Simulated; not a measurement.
Consider the following.

Hg₂O:
Space group Pn-3m, origin choice 1 (No. 224); a = b = c = 5.174 Å, α = β = γ = 90.00°

```tsv
atom	site	symmetry	x	y	z
O	2a	-43m	0.0000	0.0000	0.0000
Hg	4b	.-3m	0.2500	0.2500	0.2500
```

This is the r²SCAN-relaxed structure.

Problem. All from DFT-r²SCAN with PAW potentials, unless another level is named. Estimate the electronic character.

Solution. metallic (no gap).

Problem. And the density of states at the Fermi level?

Solution. 0.12 states/eV per atom (mean over ±0.08 eV).

Problem. Give the formation energy from the elements (no fitted shifts).

Solution. 0.13 eV/atom.

Problem. What about the gap with spin–orbit coupling?

Solution. none (metallic).

The start of the workflow was typed in or built on a structure type; neither database checked (COD, Materials Project) lists it. Whether it is the stable phase at ambient conditions was not checked. The r²SCAN relaxation kept the symmetry of its start; its stability against distortions is not shown here. The references are the lowest solids computed at this level, not always the standard phases (solids in place of the gases). Spin–orbit coupling is left out wherever it is not named.

Potentials: the earlier of the program's two PAW sets. The files were generated under PBE; for other functionals the program regenerates the frozen cores, and for LDA and PBEsol the local potential too.
